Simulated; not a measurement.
Values for one crystal, relaxed and computed with DFT-PBE with PAW potentials; other levels are named.

- Volume per atom: 14.09 Å³
- Band gap: 3.66 eV (indirect)
- Smallest direct gap on the standard path: 4.03 eV
- Formation energy from the elements (no fitted shifts): -2.93 eV/atom
- Conduction-band minimum: at X (3 equivalent valleys)
- Valence-band maximum: at Γ

**Question.** Which of these materials gives this?
A. MgO, P4_2/mmc (Mg on 2c, O on 2e)
B. LiH, rock salt
C. CaO, rock salt
D. KI, rock salt

**Answer.** C, CaO, rock salt

Space group Fm-3m (rock salt). The cell was relaxed with PBE under the symmetry of its start. The references are the lowest solids computed at this level, not always the standard phases (solids in place of the gases).

Potentials: the later of the program's two PAW sets.
